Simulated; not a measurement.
BiTe in space group R-3m (No. 166; Bi on 3b, Te on 3a) at seven volumes, PBE (plane waves, PAW), shape and atoms relaxed at each. One row is withheld.

| V (Å³/atom) | P (GPa) |
|---|---|
| 30.670 | 4.61 |
| 31.681 | 2.93 |
| 32.692 | 1.33 |
| 33.703 | 0.00 |
| 34.715 | -1.15 |
| 35.726 | -2.18 |
| 36.737 | ? |

**Question.** Fit the shown pressures and predict the withheld one.

**Answer.** Third-order Birch–Murnaghan: P = (3/2)B₀(x^(7/2) − x^(5/2))[1 + (3/4)(B′ − 4)(x − 1)] with x = (V₀/V)^(2/3). Least squares on the six rows gives V₀ = 33.716 Å³/atom, B₀ = 41.66 GPa, B′ = 3.40. At V = 36.737, x = 0.9444 and P = -3.09 GPa. The run itself gave -2.71 GPa. There the cell relaxed to a different shape: the hexagonal a axis, which had grown with volume over the six shown rows, shrank, and c lengthened abruptly. A smooth fit to the shown rows cannot foresee such a jump.

The first step of the workflow began from a Materials Project structure, measured or hypothetical; the Crystallography Open Database copy checked does not list it. COD files the formula under space group No. 164, 225. Whether it is the stable phase at ambient conditions was not checked. Symmetry was held in the PBE relaxation; its stability against distortions is not shown here. Scalar-relativistic: spin–orbit coupling is off unless named, which matters more the heavier the elements.

Potentials: the later of the program's two PAW sets.
